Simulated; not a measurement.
Input:

Input:
```yaml
crystal:
  lattice:
    - [2.2902475628, -3.8713285442, 0.0]
    - [2.2902475628, 3.8713285442, 0.0]
    - [0.0, 0.0, 4.5833298182]
  atoms:
    - { symbol: Ga, position: [0.6563289696, 0.3436710304, 0.4176589771] }
    - { symbol: Ga, position: [0.3436710304, 0.6563289696, 0.5823410229] }
    - { symbol: Ga, position: [0.8436710304, 0.1563289696, 0.9176589771] }
    - { symbol: Ga, position: [0.1563289696, 0.8436710304, 0.0823410229] }
kpoints:
  mp_grid: { grid: [10, 10, 9] }
  band_path:
    path:
      - [[0.0, 0.0, 0.0], [-0.5, 0.5, 0.0], [-0.3374953169, 0.6625046831, 0.0]]  # Γ-Y-C_0
      - [[0.3374953169, 0.3374953169, 0.0], [0.0, 0.0, 0.0], [0.0, 0.0, 0.5], [0.3374953169, 0.3374953169, 0.5]]  # Σ_0-Γ-Z-A_0
      - [[-0.3374953169, 0.6625046831, 0.5], [-0.5, 0.5, 0.5], [-0.5, 0.5, 0.0]]  # E_0-T-Y
      - [[0.0, 0.0, 0.0], [0.0, 0.5, 0.0], [0.0, 0.5, 0.5], [0.0, 0.0, 0.5], [-0.5, 0.5, 0.5]]  # Γ-S-R-Z-T
    npoints: 10
basis: { xc_grid: 2 }
hamiltonian:
  xc: pbe
  pseudopotentials: { kind: paw }
scf:
  n_extra_bands: 8
  convergence: { dr2_threshold: 0.0000000001 }
  occupations: { method: gaussian, width: 0.1 }
checkpoint: { write: metal.run }
output:
  forces: true
  stress: true
  eigenvalues: true
  cutoff_correction: 700 eV
  dos:
    e_range: [-15.0, 12.0]
    de: 0.05
    nscf_kmesh: { grid: [16, 16, 14] }
    projected: { site_lists: { cell: [Ga] } }
```

Output (shortened):

```
Pseudopotential: Ga, paw, valence charge 13
Functional definition: PBE
Crystal: 4 atoms, lattice volume = 81.274 Å³
Basis set: ecut = 420 eV, 1601 PW (Γ), exchange–correlation on 64×64×64 points (8 copies of the dense FFT grid, shifted against one another)
Bands: 34, of which v1, the nominal top of the filled ones, is band 26 counted from 1 (25 counted from 0)
Symmetry: 8 space group operations
Space group: Cmce (ITA 64), of the structure as read, at distance tolerance 4.3e-5 Å
k-points: 155 of 900
SCF iter   1: F=—  HF=-15132.081521 eV  |F-HF|=—  |Δ(HF+E_count)|=         —  Δρ=1.29e-3  dr2=1.37e-3  ethr=1.77e-3  ⟨swp⟩=5.5  Hψ=20291  notcnv=0  defer=37
preconditioner: auto → Kerker (q_TF=auto, 2.533 Å⁻¹)
SCF iter   2: F=—  HF=-15132.080051 eV  |F-HF|=—  |Δ(HF+E_count)|=   1.47e-3  Δρ=8.29e-4  dr2=5.69e-4  ethr=2.63e-6  ⟨swp⟩=2.0  Hψ=9678  notcnv=0  defer=51
SCF iter   3: F=—  HF=-15132.080005 eV  |F-HF|=—  |Δ(HF+E_count)|=   4.59e-5  Δρ=4.48e-4  dr2=2.19e-4  ethr=1.09e-6  ⟨swp⟩=2.0  Hψ=8057  notcnv=0  defer=51
SCF iter   4: F=—  HF=-15132.080034 eV  |F-HF|=—  |Δ(HF+E_count)|=   2.90e-5  Δρ=1.74e-4  dr2=1.97e-5  ethr=4.20e-7  ⟨swp⟩=2.0  Hψ=5853  notcnv=0  defer=51
SCF iter   5: F=—  HF=-15132.080040 eV  |F-HF|=—  |Δ(HF+E_count)|=   5.47e-6  Δρ=5.38e-5  dr2=2.26e-6  ethr=3.78e-8  ⟨swp⟩=2.0  Hψ=8951  notcnv=0  defer=51
SCF iter   6: F=—  HF=-15132.080037 eV  |F-HF|=—  |Δ(HF+E_count)|=   2.25e-6  Δρ=1.13e-5  dr2=1.53e-7  ethr=4.35e-9  ⟨swp⟩=2.0  Hψ=5853  notcnv=0  defer=51
SCF iter   7: F=—  HF=-15132.080038 eV  |F-HF|=—  |Δ(HF+E_count)|=   6.10e-8  Δρ=4.87e-6  dr2=3.09e-8  ethr=2.94e-10  ⟨swp⟩=2.0  Hψ=5856  notcnv=0  defer=51
SCF iter   8: F=—  HF=-15132.080038 eV  |F-HF|=—  |Δ(HF+E_count)|=   8.40e-9  Δρ=2.60e-6  dr2=4.09e-9  ethr=5.94e-11  ⟨swp⟩=2.0  Hψ=5853  notcnv=0  defer=51
SCF iter  10: F=-15132.080038 eV  HF=-15132.080038 eV  |F-HF|=1.82e-12  |Δ(HF+E_count)|=  7.28e-12  Δρ=7.95e-8  dr2=4.29e-12  ethr=1.00e-12  ⟨swp⟩=7.5  Hψ=21920  notcnv=0
SCF 1 converged in 10 iterations: F = -15132.080038 eV  dr2 = 4.29e-12
NSCF: frozen V_eff on 114 k-points
NSCF: frozen V_eff on 584 k-points
SCF converged after 10 iterations
Free energy (F): -15132.080038 eV
Harris-Foulkes:  -15132.080038 eV  (|F-HF|=1.82e-12)
Internal energy: -15132.075246 eV  (E = F + TS)
E sigma→0 (E₀):  -15132.077642 eV
Entropy (-TS):   -0.004791 eV (-1.198 meV/atom)
Estimated correction to a cutoff of 700 eV: -0.006087 eV
Fermi energy:    8.560586 eV
--- Per-component energies (eV) ---
  E_band       = -200.624568
  E_kinetic    = 459.856716
  E_local      = -7695.385653  (includes V_loc(G=0)·N_el)
  E_nonlocal   = 1690.546327
  E_hartree    = 3602.365691
  E_xc         = -276.773725
  E_vxc        = -231.963606  (∫ρ·V_xc dr)
  E_paw        = -7945.557199  (= ΣΔE_a)
  E_vpaw       = -1628.409325  (= ΣTr[D̂ρ^β])
  E_aug_tail   = -0.000466  (compensation charges beyond the density's cutoff)
  E_ewald      = -4967.126937
  E_smearing   = -0.004791  (= −TS)
  E_closure    =  0.000000  (closes the sum)
  Σ components = -15132.080038   (vs F -15132.080038, Δ=0.00e0)
  [band-id]    e_kinetic+e_local+e_nonlocal+2·e_hartree+e_vxc+e_vpaw+e_augmentation_tail = -200.624625   (vs E_band -200.624568, Δ=-5.66e-5)
--- Forces (eV/Å), atoms counted from 1 ---
  atom   1  Ga     0.00000000     0.00007362     0.00000977
  atom   2  Ga     0.00000000    -0.00007362    -0.00000977
  atom   3  Ga     0.00000000    -0.00007362     0.00000977
  atom   4  Ga     0.00000000     0.00007362    -0.00000977
  max |Σ_I F_I| component: 8.33e-17 eV/Å
--- Stress (GPa, compression-positive) ---
        0.001628       0.000000       0.000000
        0.000000      -0.001043       0.000000
        0.000000       0.000000       0.003299
  P = ⅓ Tr σ = 0.0013 GPa (0.013 kbar)
--- Band table (eV; the first three rows and the last of 155) ---
  k-point 0: bands = ["-6.4798", "-6.4726", "-6.4440", "-6.4288", "-6.4092", "-6.3884", "-6.3283", "-6.2892", "-6.2625", "-6.2490", "-6.2413", "-6.2309", "-6.2238", "-6.1886", "-6.1728", "-6.1193", "-6.0775", "-6.0646", "-6.0439", "-5.9666", "-2.1905", …
  k-point 1: bands = ["-6.4791", "-6.4739", "-6.4378", "-6.4338", "-6.4090", "-6.3844", "-6.3304", "-6.3095", "-6.2645", "-6.2493", "-6.2428", "-6.2218", "-6.2115", "-6.1829", "-6.1825", "-6.1101", "-6.0772", "-6.0642", "-6.0448", "-5.9699", "-2.1018", …
  k-point 2: bands = ["-6.4836", "-6.4570", "-6.4435", "-6.4381", "-6.4079", "-6.3820", "-6.3369", "-6.3175", "-6.2894", "-6.2781", "-6.2179", "-6.2112", "-6.2002", "-6.1793", "-6.1727", "-6.0932", "-6.0759", "-6.0640", "-6.0475", "-5.9803", "-1.8357", …
  k-point 154: bands = ["-6.5084", "-6.4888", "-6.4299", "-6.4213", "-6.4212", "-6.4077", "-6.3763", "-6.3511", "-6.2801", "-6.2538", "-6.1929", "-6.1878", "-6.1571", "-6.1478", "-6.1444", "-6.1263", "-6.0713", "-6.0603", "-6.0260", "-6.0107", "0.8292", …
```

Cost: around 50 core-seconds (rough) on shared cores.

The PBE relaxation kept the symmetry of its start. Scalar-relativistic: spin–orbit coupling is off unless named, which matters more the heavier the elements.

Potentials: the later of the program's two PAW sets.

The program is a plane-wave DFT code.
